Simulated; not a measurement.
Input:

Input:
```yaml
crystal:
  lattice:
    - [2.4150500988, -5.6562654794, 0.0]
    - [2.4150500988, 5.6562654794, 0.0]
    - [0.0, 0.0, 4.0527283271]
  atoms:
    - { symbol: Sr, position: [0.3618967726, 0.6381032274, 0.25] }
    - { symbol: Sr, position: [0.6381032274, 0.3618967726, 0.75] }
    - { symbol: Si, position: [0.0638528771, 0.9361471229, 0.25] }
    - { symbol: Si, position: [0.9361471229, 0.0638528771, 0.75] }
kpoints:
  mp_grid: { grid: [9, 9, 10] }
hamiltonian:
  xc: r2scan
  pseudopotentials: { kind: paw }
scf:
  occupations: { method: gaussian, width: 0.05 }
relax:
  f_tol: 0.01
  max_steps: 60
  cell: { stress_tol: 0.008 }
output: { eigenvalues: true }
```

Output (shortened):

```
Pseudopotential: Sr, paw, valence charge 10
Pseudopotential: Si, paw, valence charge 4
Functional definition: r2SCAN
Crystal: 4 atoms, lattice volume = 110.722 Å³
Basis set: ecut = 500 eV, 2847 PW (Γ), exchange–correlation on 180×180×120 points (64 copies of the dense FFT grid, shifted against one another)
Bands: 18, of which v1, the nominal top of the filled ones, is band 14 counted from 1 (13 counted from 0)
Symmetry: 8 space group operations
Space group: Cmcm (ITA 63), of the structure as read, at distance tolerance 4.8e-5 Å
k-points: 150 of 810
SCF iter   1: F=—  HF=-8390.448104 eV  |F-HF|=—  |Δ(HF+E_count)|=         —  Δρ=3.77e-3  dr2=1.52e-2  dr2_τ=1.95e-2  ethr=1.77e-3  ⟨swp⟩=8.8  Hψ=18926  notcnv=0
preconditioner: auto → Kerker (q_TF=auto, 2.170 Å⁻¹)
SCF iter   2: F=—  HF=-8390.563584 eV  |F-HF|=—  |Δ(HF+E_count)|=   1.15e-1  Δρ=2.81e-3  dr2=9.08e-3  dr2_τ=1.14e-4  ethr=5.43e-5  ⟨swp⟩=2.3  Hψ=6675  notcnv=0
SCF iter   3: F=—  HF=-8390.563014 eV  |F-HF|=—  |Δ(HF+E_count)|=   5.71e-4  Δρ=5.25e-4  dr2=3.18e-4  dr2_τ=1.80e-4  ethr=3.24e-5  ⟨swp⟩=3.0  Hψ=5072  notcnv=0
SCF iter   4: F=—  HF=-8390.563325 eV  |F-HF|=—  |Δ(HF+E_count)|=   3.11e-4  Δρ=2.44e-4  dr2=9.56e-5  dr2_τ=2.64e-6  ethr=1.14e-6  ⟨swp⟩=2.9  Hψ=4734  notcnv=0
SCF iter   5: F=—  HF=-8390.563363 eV  |F-HF|=—  |Δ(HF+E_count)|=   3.80e-5  Δρ=7.61e-5  dr2=1.06e-5  dr2_τ=5.50e-7  ethr=3.41e-7  ⟨swp⟩=2.5  Hψ=4063  notcnv=0
SCF iter   6: F=—  HF=-8390.563367 eV  |F-HF|=—  |Δ(HF+E_count)|=   3.95e-6  Δρ=1.82e-5  dr2=9.59e-7  dr2_τ=1.15e-8  ethr=3.79e-8  ⟨swp⟩=2.8  Hψ=4260  notcnv=0
SCF iter   7: F=-8390.563367 eV  HF=-8390.563367 eV  |F-HF|=4.86e-9  |Δ(HF+E_count)|=   2.72e-7  Δρ=4.61e-6  dr2=3.23e-8  dr2_τ=1.64e-9  ethr=3.57e-10  ⟨swp⟩=5.9  Hψ=16914  notcnv=0
SCF 1 converged in 7 iterations: F = -8390.563367 eV  dr2 = 3.23e-8
relax step   1: F+E_penalty+E_count = -8390.56336694 eV  Δ(F+E_penalty+E_count) = +0.000e0 eV  max|allowed force component| = 1.416e-2 eV/Å  Δτ_max = 0.0000 Å  P = +0.008 GPa  Ω = 110.722 Å³  (7 SCF iters, dr2 threshold 1.00e-7 eV, accepted)
Crystal: 4 atoms, lattice volume = 110.744 Å³
iter 1 solved again at ethr=2.47e-7 eV; its pass at ethr=3.10e-3 eV (dr2=6.90e-5 eV) is discarded
SCF iter   1: F=—  HF=-8390.562934 eV  |F-HF|=—  |Δ(HF+E_count)|=         —  Δρ=1.78e-4  dr2=8.49e-5  dr2_τ=9.51e-4  ethr=2.47e-7  ⟨swp⟩=3.0  Hψ=20395  notcnv=0
preconditioner: auto → Kerker (q_TF=auto, 2.170 Å⁻¹)
SCF iter   2: F=—  HF=-8390.563432 eV  |F-HF|=—  |Δ(HF+E_count)|=   4.98e-4  Δρ=1.14e-4  dr2=4.59e-5  dr2_τ=3.76e-7  ethr=2.47e-7  ⟨swp⟩=2.0  Hψ=4810  notcnv=0
SCF iter   3: F=—  HF=-8390.563417 eV  |F-HF|=—  |Δ(HF+E_count)|=   1.49e-5  Δρ=3.79e-5  dr2=9.30e-7  dr2_τ=5.26e-7  ethr=1.64e-7  ⟨swp⟩=2.1  Hψ=4227  notcnv=0
SCF iter   4: F=—  HF=-8390.563419 eV  |F-HF|=—  |Δ(HF+E_count)|=   2.53e-6  Δρ=1.27e-5  dr2=2.17e-7  dr2_τ=1.50e-8  ethr=3.32e-9  ⟨swp⟩=2.0  Hψ=4815  notcnv=0
SCF iter   5: F=—  HF=-8390.563420 eV  |F-HF|=—  |Δ(HF+E_count)|=   6.14e-8  Δρ=3.44e-6  dr2=2.21e-8  dr2_τ=1.02e-9  ethr=7.74e-10  ⟨swp⟩=2.8  Hψ=4277  notcnv=0
SCF iter   6: F=-8390.563420 eV  HF=-8390.563420 eV  |F-HF|=4.93e-10  |Δ(HF+E_count)|=   3.38e-9  Δρ=7.34e-7  dr2=1.38e-9  dr2_τ=1.32e-10  ethr=4.47e-11  ⟨swp⟩=6.6  Hψ=13245  notcnv=0
SCF 2 converged in 6 iterations: F = -8390.563420 eV  dr2 = 1.38e-9
relax step   2: F+E_penalty+E_count = -8390.56341955 eV  Δ(F+E_penalty+E_count) = -5.261e-5 eV  max|allowed force component| = 5.768e-3 eV/Å  Δτ_max = 0.0037 Å  P = -0.019 GPa  Ω = 110.744 Å³  energy of the carried Pulay correction = -1.424e-6 eV  (6 SCF …
Crystal: 4 atoms, lattice volume = 110.718 Å³
Basis set: ecut = 500 eV, 2839 PW (Γ), exchange–correlation on 180×180×120 points (64 copies of the dense FFT grid, shifted against one another)
iter 1 solved again at ethr=1.53e-8 eV; its pass at ethr=3.10e-3 eV (dr2=4.30e-6 eV) is discarded
SCF iter   1: F=—  HF=-8390.563404 eV  |F-HF|=—  |Δ(HF+E_count)|=         —  Δρ=4.80e-5  dr2=4.33e-6  dr2_τ=6.19e-5  ethr=1.53e-8  ⟨swp⟩=3.0  Hψ=20669  notcnv=0
preconditioner: auto → Kerker (q_TF=auto, 2.170 Å⁻¹)
SCF iter   2: F=—  HF=-8390.563437 eV  |F-HF|=—  |Δ(HF+E_count)|=   3.35e-5  Δρ=2.98e-5  dr2=2.19e-6  dr2_τ=3.19e-8  ethr=1.53e-8  ⟨swp⟩=2.0  Hψ=4806  notcnv=0
SCF iter   3: F=—  HF=-8390.563437 eV  |F-HF|=—  |Δ(HF+E_count)|=   6.41e-7  Δρ=7.53e-6  dr2=3.48e-8  dr2_τ=2.61e-8  ethr=7.83e-9  ⟨swp⟩=2.3  Hψ=4266  notcnv=0
SCF iter   4: F=—  HF=-8390.563437 eV  |F-HF|=—  |Δ(HF+E_count)|=   2.09e-7  Δρ=2.67e-6  dr2=7.79e-9  dr2_τ=8.07e-10  ethr=1.80e-11  ⟨swp⟩=8.0  Hψ=15517  notcnv=0
SCF iter   5: F=-8390.563437 eV  HF=-8390.563437 eV  |F-HF|=1.16e-10  |Δ(HF+E_count)|=   4.59e-9  Δρ=6.20e-7  dr2=8.75e-10  dr2_τ=2.92e-11  ethr=1.80e-11  ⟨swp⟩=5.2  Hψ=10470  notcnv=0
SCF 3 converged in 5 iterations: F = -8390.563437 eV  dr2 = 8.75e-10
relax step   3: F+E_penalty+E_count = -8390.56343706 eV  Δ(F+E_penalty+E_count) = -1.751e-5 eV  max|allowed force component| = 6.134e-4 eV/Å  Δτ_max = 0.0009 Å  P = -0.004 GPa  Ω = 110.718 Å³  energy of the carried Pulay correction = +2.505e-7 eV  (5 SCF …
Crystal: 4 atoms, lattice volume = 110.711 Å³
iter 1 solved again at ethr=7.57e-10 eV; its pass at ethr=3.10e-3 eV (dr2=2.12e-7 eV) is discarded
SCF iter   1: F=—  HF=-8390.563437 eV  |F-HF|=—  |Δ(HF+E_count)|=         —  Δρ=8.22e-6  dr2=9.98e-8  dr2_τ=8.64e-7  ethr=7.57e-10  ⟨swp⟩=3.0  Hψ=20697  notcnv=0
preconditioner: auto → Kerker (q_TF=auto, 2.170 Å⁻¹)
SCF iter   2: F=—  HF=-8390.563438 eV  |F-HF|=—  |Δ(HF+E_count)|=   7.50e-7  Δρ=4.91e-6  dr2=4.32e-8  dr2_τ=8.96e-10  ethr=3.56e-10  ⟨swp⟩=2.0  Hψ=4808  notcnv=0
SCF iter   3: F=—  HF=-8390.563438 eV  |F-HF|=—  |Δ(HF+E_count)|=   6.02e-9  Δρ=1.07e-6  dr2=1.29e-9  dr2_τ=4.17e-10  ethr=1.54e-10  ⟨swp⟩=3.0  Hψ=4541  notcnv=0
SCF iter   4: F=-8390.563438 eV  HF=-8390.563438 eV  |F-HF|=1.29e-10  |Δ(HF+E_count)|=   3.60e-9  Δρ=4.38e-7  dr2=2.48e-10  dr2_τ=1.37e-11  ethr=1.00e-12  ⟨swp⟩=5.9  Hψ=11622  notcnv=0
SCF 4 converged in 4 iterations: F = -8390.563438 eV  dr2 = 2.48e-10
relax step   4: F+E_penalty+E_count = -8390.56343822 eV  Δ(F+E_penalty+E_count) = -1.160e-6 eV  max|allowed force component| = 1.228e-4 eV/Å  Δτ_max = 0.0001 Å  P = -0.001 GPa  Ω = 110.711 Å³  energy of the carried Pulay correction = +7.066e-7 eV  (4 SCF …
Crystal: 4 atoms, lattice volume = 110.711 Å³
iter 1 solved again at ethr=3.27e-7 eV; its pass at ethr=3.10e-3 eV (dr2=9.16e-5 eV) is discarded
SCF iter   1: F=—  HF=-8390.563439 eV  |F-HF|=—  |Δ(HF+E_count)|=         —  Δρ=2.38e-6  dr2=3.36e-9  dr2_τ=1.93e-9  ethr=3.27e-7  ⟨swp⟩=3.9  Hψ=27755  notcnv=0
preconditioner: auto → Kerker (q_TF=auto, 2.170 Å⁻¹)
SCF iter   2: F=—  HF=-8390.563437 eV  |F-HF|=—  |Δ(HF+E_count)|=   2.00e-6  Δρ=1.04e-6  dr2=7.34e-10  dr2_τ=1.44e-9  ethr=1.20e-11  ⟨swp⟩=4.7  Hψ=8725  notcnv=0
SCF iter   3: F=—  HF=-8390.563437 eV  |F-HF|=—  |Δ(HF+E_count)|=  9.09e-12  Δρ=7.07e-7  dr2=3.62e-10  dr2_τ=1.28e-10  ethr=2.62e-12  ⟨swp⟩=1.0  Hψ=2700  notcnv=0
SCF iter   4: F=—  HF=-8390.563437 eV  |F-HF|=—  |Δ(HF+E_count)|=  4.91e-11  Δρ=2.79e-7  dr2=4.96e-11  dr2_τ=3.45e-11  ethr=1.29e-12  ⟨swp⟩=2.0  Hψ=4805  notcnv=0
SCF iter   5: F=—  HF=-8390.563437 eV  |F-HF|=—  |Δ(HF+E_count)|=  1.09e-11  Δρ=2.15e-7  dr2=2.98e-11  dr2_τ=1.05e-11  ethr=1.00e-12  ⟨swp⟩=1.0  Hψ=2700  notcnv=0
SCF iter   6: F=—  HF=-8390.563437 eV  |F-HF|=—  |Δ(HF+E_count)|=  7.28e-12  Δρ=1.34e-7  dr2=1.19e-11  dr2_τ=4.68e-12  ethr=1.00e-12  ⟨swp⟩=1.0  Hψ=2700  notcnv=0
SCF iter   7: F=—  HF=-8390.563437 eV  |F-HF|=—  |Δ(HF+E_count)|=    0.00e0  Δρ=5.67e-8  dr2=2.17e-12  dr2_τ=9.05e-13  ethr=1.00e-12  ⟨swp⟩=1.0  Hψ=2700  notcnv=0
SCF iter   8: F=-8390.563437 eV  HF=-8390.563437 eV  |F-HF|=0.00e0  |Δ(HF+E_count)|=    0.00e0  Δρ=1.01e-8  dr2=6.48e-14  dr2_τ=2.11e-14  ethr=1.00e-12  ⟨swp⟩=6.2  Hψ=13617  notcnv=0
SCF 5 converged in 8 iterations: F = -8390.563437 eV  dr2 = 6.48e-14
relax step   5: F+E_penalty+E_count = -8390.56343732 eV  Δ(F+E_penalty+E_count) = +9.044e-7 eV  max|allowed force component| = 1.219e-4 eV/Å  Δτ_max = 0.0000 Å  P = -0.001 GPa  Ω = 110.711 Å³  stress off target by 2.52e-3 GPa  SCF on the basis re-selected at …
basis re-selected at this cell: Δ(F+E_penalty+E_count) = +9.044e-7 eV, ΔP =  0.000 GPa vs the last step
the relaxation is at rest under the 8 symmetry operations that the run kept from its start: a minimum is not shown …
SCF converged after 8 iterations
Stability not checked: this state was not tested for a lower state beside it, because too few of the mixer's solves of this state at the end of the SCF gave a …
Free energy (F): -8390.563437 eV
Harris-Foulkes:  -8390.563437 eV  (|F-HF|=0.00e0)
Internal energy: -8390.561883 eV  (E = F + TS)
E sigma→0 (E₀):  -8390.562660 eV
Entropy (-TS):   -0.001554 eV (-0.389 meV/atom)
Fermi energy:    8.014515 eV
--- Per-component energies (eV) ---
  E_band       = -195.724486
  E_kinetic    = 571.498613
  E_local      = -1369.677308  (includes V_loc(G=0)·N_el)
  E_nonlocal   = 451.523156
  E_hartree    = 334.983437
  E_xc         = -429.797625
  E_vxc        = -453.730857  (∫ρ·V_xc dr)
  E_paw        = -6469.857270  (= ΣΔE_a)
  E_vpaw       = -87.596262  (= ΣTr[D̂ρ^β])
  E_aug_tail   = 0.000008  (compensation charges beyond the density's cutoff)
  E_vtau       = 22.291286  (kinetic-family band-sum trace: ∫τ·v_τ [+ j·A + Jᵃ·Aᵃ] dr)
  E_ewald      = -1478.789955
  E_core_change = -0.444939  (= ΣΔE_core)
  E_smearing   = -0.001554  (= −TS)
  E_closure    =  0.000000  (closes the sum)
  Σ components = -8390.563437   (vs F -8390.563437, Δ=0.00e0)
  [band-id]    e_kinetic+e_local+e_nonlocal+2·e_hartree+e_vxc+e_vpaw+e_augmentation_tail+e_vtau = -195.724490   (vs E_band -195.724486, Δ=-4.55e-6)
--- Forces (eV/Å), atoms counted from 1 ---
  atom   1  Sr     0.00000000     0.00004600     0.00000000
  atom   2  Sr     0.00000000    -0.00004600     0.00000000
  atom   3  Si     0.00000000     0.00012194     0.00000000
  atom   4  Si     0.00000000    -0.00012194     0.00000000
  max |Σ_I F_I| component: 0.0 eV/Å
--- Stress (GPa, compression-positive) ---
        0.000435       0.000000       0.000000
        0.000000      -0.002520       0.000000
        0.000000       0.000000       0.000284
  P = ⅓ Tr σ = -0.0006 GPa (-0.006 kbar)
--- Band table (eV; the first three rows and the last of 150) ---
  k-point 0: bands = ["-29.0800", "-29.0296", "-10.7483", "-10.5287", "-10.4794", "-10.4598", "-10.3571", "-10.3084", "-2.4136", "2.4154", "5.4393", "5.5875", "5.8437", "7.4999", "8.9009", "9.1087", "10.6946", "11.1458"]
  k-point 1: bands = ["-29.0777", "-29.0298", "-10.7374", "-10.5248", "-10.4778", "-10.4771", "-10.3641", "-10.3331", "-2.3171", "2.4005", "5.2186", "5.4665", "5.6718", "8.1335", "8.5751", "9.1163", "10.5904", "10.7792"]
  k-point 2: bands = ["-29.0715", "-29.0307", "-10.7065", "-10.5210", "-10.5141", "-10.4741", "-10.3975", "-10.3854", "-2.0318", "2.2088", "4.4779", "5.5498", "5.8888", "7.9194", "8.7915", "8.9948", "9.9622", "10.2967"]
  k-point 149: bands = ["-29.0439", "-29.0439", "-10.7464", "-10.7464", "-10.4761", "-10.4761", "-10.3839", "-10.3839", "-0.0390", "-0.0390", "4.7142", "4.7142", "6.5154", "6.5154", "9.1076", "9.1076", "10.3878", "10.3878"]
--- Relaxed structure (4 steps of the walk, 4 accepted, 1 SCFs on fresh bases) ---
  F+E_penalty+E_count = -8390.56343732 eV   max|allowed force component| = 1.219e-4 eV/Å   (the final SCF, on the basis selected at the relaxed cell)
  cell:  # Å, volume = 110.7108 Å³
    - [2.416330927714264, -5.651995114065067, 0.0]
    - [2.416330927714264, 5.651995114065067, 0.0]
    - [0.0, 0.0, 4.053234803491054]
  atoms:
    - { symbol: Sr, position: [0.3616571474780236, 0.6383428525219764, 0.25] }
    - { symbol: Sr, position: [0.6383428525219764, 0.3616571474780236, 0.7500000000000001] }
    - { symbol: Si, position: [0.06378084961542502, 0.9362191503845749, 0.25] }
    - { symbol: Si, position: [0.9362191503845749, 0.06378084961542502, 0.7500000000000001] }
```

Cost: about 3.0 core-minutes (a rough figure) on shared cores.

The first step of the workflow began from a Materials Project structure, measured or hypothetical; the Crystallography Open Database files this formula in space group No. 63, but the cells were not matched. Whether it is the stable phase at ambient conditions was not checked. The cell was relaxed with r²SCAN under the symmetry of its start; its stability against distortions is not shown here. Spin–orbit coupling is left out wherever it is not named.

Potentials: the later of the program's two PAW sets.

The program is a plane-wave DFT code.
